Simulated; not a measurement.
The relaxed structure here is a generated cell of Y2Ge: the first start was made by a random draw of sites in a space group, and the end was not matched to a known phase here, so it may be hypothetical.

The end point of a relaxation of Y$_{2}$Ge. Space group Pn-3m (No. 224), AFLOW prototype A2B_cP6_224_b_a (C3, as in Cu2O). Computed with r2SCAN (plane waves to 500 eV, PAW, scalar-relativistic).

```xyz
6
Lattice="6.1605 0.0000 0.0000 0.0000 6.1605 0.0000 0.0000 0.0000 6.1605" Properties=species:S:1:pos:R:3 pbc="T T T"
Ge     0.0000     0.0000     0.0000
Ge     3.0802     3.0802     3.0802
Y      4.6204     4.6204     4.6204
Y      1.5401     1.5401     4.6204
Y      1.5401     4.6204     1.5401
Y      4.6204     1.5401     1.5401
```

| Item | Result |
|---|---|
| Volume per atom | 38.97 Å³ |
| Band gap | zero (metallic) |
| Density of states at the Fermi level | about 1.2 states/eV/atom (0.05 eV Fermi–Dirac broadening, 8×8×8 k-mesh) |
| Shortest distances | Ge–Y 2.67 Å |
| k-mesh | 8×8×8 |

No spin polarisation in the result.

The run could not lose the symmetry of its start: the end is stationary, and may be a saddle point rather than a minimum.

All atoms sit on sites fixed by symmetry, so only the cell could relax.
